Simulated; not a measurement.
LuNi₅, a known structure type with other elements, at an estimated volume

```yaml
crystal:
  lattice:
    - [2.31805, 4.01497, 0.00000]
    - [-2.31805, 4.01497, 0.00000]
    - [0.00000, 0.00000, 3.82961]
  atoms:
    - { symbol: Ni, position: [0.33330, 0.33340, 0.00000] }
    - { symbol: Ni, position: [0.66660, 0.66670, 0.00000] }
    - { symbol: Ni, position: [0.50000, 0.50000, 0.50000] }
    - { symbol: Ni, position: [0.50000, 0.00000, 0.50000] }
    - { symbol: Ni, position: [0.00000, 0.50000, 0.50000] }
    - { symbol: Lu, position: [0.00000, 0.00000, 0.00000] }
```

Level: r2SCAN, no spin polarisation; 500 eV; 8×8×9 Γ-centred mesh; fermi-dirac occupations (width 0.1 eV); the program, fixed geometry.

Problem. What happens at the Fermi level?

Solution. It is a metal, with about 6.7 states/eV a cell as the mean within 0.25 eV of the Fermi level, mostly Ni d (89 %).

Problem. What do density and ELF say about some of the short contacts?

Solution. Ni–Ni at 2.32 Å: least valence density 0.44 e/Å³ and ELF 0.25 there. Ni–Lu at 2.68 Å: least valence density 0.26 e/Å³ and ELF 0.14 there. Both are smooth PAW fields, read partly inside the augmentation spheres.

Problem. Is it stable against the elements?

Solution. -0.24 eV an atom against the elements' usual phases (free molecules for gases, crystals otherwise, with no correction for O₂ or N₂), so it is bound against them; other compounds may still compete. Relaxing would lower it.

Problem. Give the Bader charges.

Solution. Bader charges in e: Lu +1.66, Ni -0.35 to -0.32. In the mean Lu gives up most and Ni takes most.

Problem. What does the stress say?

Solution. The pressure is 16.6 GPa (compression positive), so with the atoms held at these fractions the cell would first expand. The principal stresses 15.6, 17.0, 17.0 GPa differ, so its shape would change too.

Origin: a known structure type with other elements, at an estimated volume, so it need not be a known compound. Caveats: no spin polarisation, so a magnetic state may lie lower; atoms or cell far from equilibrium.

The run behind this (6 atoms in its input) took 2.2 min (wall time) on one thread (processor not recorded). The program was a development build.
